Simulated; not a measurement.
Bi₂Te₂Pb₂S₃ — field gradients at the nuclei

The cell is a COD entry (perhaps calculated rather than measured), ions relaxed with PBE at fixed cell.

```cif
data_Bi2Te2Pb2S3
_symmetry_space_group_name_H-M 'P-3m1'
_symmetry_Int_Tables_number 164
_cell_length_a 4.2579
_cell_length_b 4.2579
_cell_length_c 16.9431
_cell_angle_alpha 90.000
_cell_angle_beta 90.000
_cell_angle_gamma 120.000
loop_
_atom_site_label
_atom_site_type_symbol
_atom_site_symmetry_multiplicity
_atom_site_Wyckoff_symbol
_atom_site_fract_x
_atom_site_fract_y
_atom_site_fract_z
Bi Bi 2 c 0.0000 0.0000 0.1954
Te Te 2 d 0.3333 0.6667 0.9104
Pb Pb 2 d 0.3333 0.6667 0.6010
S7 S 2 d 0.3333 0.6667 0.2988
S9 S 1 b 0.0000 0.0000 0.5000
```

One atom of each set is listed.

All values are calculated (DFT, r2SCAN, plane waves and PAW, scalar-relativistic, 500 eV cutoff, Γ-centred 8×8×2 k-points, Fermi–Dirac smearing 0.02 eV), not measured.

V_zz is the principal component of the electric field gradient with the largest magnitude, η = (V_xx − V_yy)/V_zz and C_Q = eQV_zz/h. ν_Q = 3|C_Q|/[2I(2I − 1)].

209Bi: I = 9/2, Q = -516.0 mb; S-33: I = 3/2, Q = -69.40 mb. Quadrupole moments are those of Pyykkö's year-2017 table.

Task: Which values are expected at the nuclei?

Result: 

| site | atoms | first shell | C_Q (MHz) | η | ν_Q (MHz) |
| --- | --- | --- | --- | --- | --- |
| Bi | 2 | 3 S at 3.02 Å, 3 Te at 3.04 Å | 8.28 | 0.00 | 0.345 |
| S7 | 2 | 3 Pb at 2.99 Å, 3 Bi at 3.02 Å | -0.119 | 0.00 | 0.060 |
| S9 | 1 | 6 Pb at 3.00 Å | 0.509 | 0.00 | 0.255 |

An axis of threefold or higher order runs through Bi, S7 and S9, so V_zz lies along it and η is zero.

Te, Pb have no stable isotope with a ground-state quadrupole moment in the table, so these sites are left out.

Spin–orbit coupling is left out, which by the program's warning shifts gradients at and beside heavy atoms such as Bi by some per cent, and by up to a factor of two. With a gap of 0.6 eV on this mesh, small gradients can still move by 0.1 × 10²¹ V/m² or more as the k-mesh gets denser.

Hardware: 1 thread of Arm Neoverse V2 (aarch64; 28 cores open to the job, memory cap 3.0 GiB, no GPU), a shared host with a load of 1.0 a core. Wall time 63 s, CPU time 63 s, peak memory 1.2 GiB.
